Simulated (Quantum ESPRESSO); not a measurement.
# Electric field gradients in CsMgF3 (changed cell)

```
CELL_PARAMETERS angstrom
      4.20979     0.00000     0.00000
      0.00000     4.20979     0.00000
      0.00000     0.00000     4.33736
ATOMIC_POSITIONS crystal
  Cs 0.00000 0.00000 0.00000
  Mg 0.50000 0.50000 0.50000
  F  0.00000 0.50000 0.50000
  F  0.50000 0.00000 0.50000
  F  0.50000 0.50000 0.00000
```
The cell was made here from a computed Materials Project entry: strained by +2 % along the cube axis and by -1 % across it, atoms relaxed (PBE without dispersion, pw.x of a modified build of Quantum ESPRESSO, symmetry kept). The parent is CsMgF3 in Pm-3m; whether this form has been observed was not checked. Stability against distortions was not tested.

Principal values are ordered |Vxx| ≤ |Vyy| ≤ |Vzz|, η = (Vxx − Vyy)/Vzz, and C_Q = eQVzz/h is given by its size. Cores are frozen. Against all-electron runs on small test molecules, this scheme's |Vzz| missed by −6 to +4 % (−29 % in KF) on F. Cs, Mg had no test against all-electron runs. Spin–orbit coupling is left out, a limit on Cs.

Quadrupole moments taken as inputs (sizes, barn, from the tables of PySCF and pymatgen): ¹³³Cs 0.00343, ²⁵Mg 0.199.

Question: What do the calculations give at each independent site (field gradients by the PAW reconstruction of the field gradient on a scalar-relativistic PBE ground state (Quantum ESPRESSO, JTH datasets), 22.5 Ha, k-mesh 5×5×5 through Γ)?

Answer: 
```json
[
 {"site": "Cs (atom 1)", "site symmetry": "4/mmm", "Vzz (10²¹ V/m²)": "0.39", "η_Q": "0.00", "∣C_Q∣ (MHz)": "0.032 (¹³³Cs)"},
 {"site": "Mg (atom 2)", "site symmetry": "4/mmm", "Vzz (10²¹ V/m²)": "0.56", "η_Q": "0.00", "∣C_Q∣ (MHz)": "2.72 (²⁵Mg)"},
 {"site": "F1 (atoms 3, 4)", "site symmetry": "mmm", "Vzz (10²¹ V/m²)": "6.96", "η_Q": "0.04", "∣C_Q∣ (MHz)": "–"},
 {"site": "F2 (atom 5)", "site symmetry": "4/mmm", "Vzz (10²¹ V/m²)": "7.07", "η_Q": "0.00", "∣C_Q∣ (MHz)": "–"}
]
```
